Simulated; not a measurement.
CdTe (zinc blende), relaxed and computed with several functionals (plane waves, PAW).

```csv
functional,a (Å),gap (eV),B₀ by P(V) fit (GPa)
HSE06,6.564,1.50,39.6
LDA,?,?,?
PBE,6.619,0.58,35.1
r²SCAN,6.559,1.16,40.3
```

Complete the blanks.


- LDA, a (Å): 6.409
- LDA, gap (eV): 0.61
- LDA, B₀ by P(V) fit (GPa): 46.2

All cells were relaxed under the symmetry of their starts (and spin orders); stability against distortions was not tested throughout. Spin–orbit coupling is left out wherever it is not named.

Potentials: the earlier of the program's two PAW sets. The files were generated under PBE; for other functionals the program regenerates the frozen cores, and for LDA and PBEsol the local potential too.

The program is a plane-wave DFT code.
